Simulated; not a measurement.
KNbO₃ (cubic perovskite, space group No. 221), PBE (plane waves, PAW), all energies at zero smearing, with the estimated change up to a 700 eV cutoff added, with one set of potentials and settings (totals compare only within such a set). Cell of 5 atoms (1 K, 1 Nb, 3 O): -7797.545 eV.

```tsv
element	reference phase	E (eV/atom)
K	Im-3m, 1 atoms in the cell	-1537.7858
Nb	Im-3m, 1 atoms in the cell	-4552.2836
O	C2/m, 4 atoms in the cell, spin-polarised	-565.0000
```

Formation energy per atom, worked out: (-7797.545 − 1×(-1537.7858) − 1×(-4552.2836) − 3×(-565.0000))/5 = -2.495 eV/atom (-241 kJ per mol of atoms), at 0 K, without zero-point energy or fitted corrections.

Space group Pm-3m (cubic perovskite). This is a known high-temperature phase of the composition, computed here at zero pressure and temperature. The cell was relaxed with PBE under the symmetry of its start. At this level the phase is dynamically unstable (imaginary phonons). The run is not spin-polarised. The references are the lowest solids computed at this level, not always the standard phases (solids in place of the gases).

Potentials: the later of the program's two PAW sets.
